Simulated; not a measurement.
SrZn2As2 in space group P-3m1 (No. 164; Sr on 1a, Zn on 2d, As on 2d) under volume change, the unnamed program at the r²SCAN level (PAW), shape and atoms relaxed at each volume.

```json
[
 {"V (Å³/atom)": "20.353", "E − E(relaxed) (meV/atom)": "(withheld)", "P (GPa)": "(withheld)", "gap on the k-mesh (eV)": "(withheld)"},
 {"V (Å³/atom)": "21.024", "E − E(relaxed) (meV/atom)": "17.3", "P (GPa)": "4.35", "gap on the k-mesh (eV)": "0.88"},
 {"V (Å³/atom)": "21.695", "E − E(relaxed) (meV/atom)": "4.1", "P (GPa)": "2.00", "gap on the k-mesh (eV)": "0.80"},
 {"V (Å³/atom)": "22.366", "E − E(relaxed) (meV/atom)": "0.0", "P (GPa)": "0.00", "gap on the k-mesh (eV)": "0.72"},
 {"V (Å³/atom)": "23.037", "E − E(relaxed) (meV/atom)": "3.7", "P (GPa)": "-1.71", "gap on the k-mesh (eV)": "0.65"},
 {"V (Å³/atom)": "23.708", "E − E(relaxed) (meV/atom)": "13.9", "P (GPa)": "-3.16", "gap on the k-mesh (eV)": "0.59"},
 {"V (Å³/atom)": "24.379", "E − E(relaxed) (meV/atom)": "(withheld)", "P (GPa)": "(withheld)", "gap on the k-mesh (eV)": "(withheld)"}
]
```

Task: Complete the blanks.

Result: 
- 24.379, E − E(relaxed) (meV/atom): 29.8
- 24.379, P (GPa): -4.40
- 24.379, gap on the k-mesh (eV): 0.52
- 20.353, E − E(relaxed) (meV/atom): 41.1
- 20.353, P (GPa): 7.12
- 20.353, gap on the k-mesh (eV): 0.93

Task: What does a third-order Birch–Murnaghan fit give for V₀, B₀ and B′?

Result: V₀ = 22.37 Å³/atom, B₀ = 61.5 GPa, B′ = 4.3.

Task: How does the gap respond to pressure, taking one straight-line fit of the gap against ln V over all seven volumes and the fitted B₀?

Result: dE_g/d ln V ≈ -2.3 eV, so dE_g/dP = −(dE_g/d ln V)/B₀ ≈ 38 meV/GPa (for the gap sampled on this mesh).

The first step of the workflow began from a Materials Project structure, measured or hypothetical; the Crystallography Open Database copy checked does not list it. Its standing as an ambient phase is unchecked. The cell was relaxed with r²SCAN under the symmetry of its start; whether a distortion lowers the energy is not shown. Scalar-relativistic: spin–orbit coupling is off unless named, which matters more the heavier the elements.

Potentials: the later of the program's two PAW sets.
